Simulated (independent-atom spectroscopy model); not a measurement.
**Electron backscattering and penetration of Rb₂PdCl₄**

Material: Rb₂PdCl₄, density 3.046 g/cm³ (from a DFT-relaxed cell). Simulated by single-scattering Monte Carlo in a thick homogeneous target (6000 tracks per energy, so values carry statistical noise): Dirac partial-wave elastic cross sections of free atoms and continuous slowing down by the Joy-Luo formula, without straggling or secondary electrons. Tracks are followed down to 3 % of the beam energy or 100 eV, whichever is larger.

Beam tilt 70° from the normal.

```
beam (keV)  backscatter coefficient  mean exit energy / beam energy  depth holding 99 % of tracks (nm)  median deposition depth (nm)  radius holding 90 % of exits (nm)
        10                     0.59                            0.81                                850                           210                                520
        15                     0.59                            0.82                               1700                           410                               1000
        25                     0.59                            0.83                               3700                           980                               2300
```

Run: 0.78 s of CPU time on 1 thread of Intel(R) Xeon(R) Processor @ 2.60GHz (shared host), peak memory 0.87 GiB.
